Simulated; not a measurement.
A starting guess for TePb:

```yaml
crystal:
  lattice:
    - [0.00000, 3.58802, 3.58802]
    - [3.58802, 0.00000, 3.58802]
    - [3.58802, 3.58802, 0.00000]
  atoms:
    - { symbol: Te, position: [0.75000, 0.75000, 0.75000] }
    - { symbol: Pb, position: [0.00000, 0.00000, 0.00000] }
```

**Question.** What pressure does DFT-PBEsol with PAW potentials find here?

**Answer.** 0.4 GPa.

**Question.** Cell and atoms are relaxed under the start's symmetry. What changes?

**Answer.** The volume grows by 1.4 % and the energy changes by -1 meV/atom; space group F-43m. Structure at the end of this first relaxation, on a coarse k-mesh:
```yaml
crystal:
  lattice:
    - [0.00000, 3.60459, 3.60459]
    - [3.60459, 0.00000, 3.60459]
    - [3.60459, 3.60459, 0.00000]
  atoms:
    - { symbol: Te, position: [0.75000, 0.75000, 0.75000] }
    - { symbol: Pb, position: [0.00000, 0.00000, 0.00000] }
```

The cell is a constructed one: a structure type filled with these elements; neither database checked (COD, Materials Project) lists it. It is not the phase usual at ambient conditions (space group No. 225). Symmetry was held in the PBEsol relaxation; whether a distortion lowers the energy is not shown. Scalar-relativistic: spin–orbit coupling is off unless named, which matters more the heavier the elements.

Potentials: the later of the program's two PAW sets.
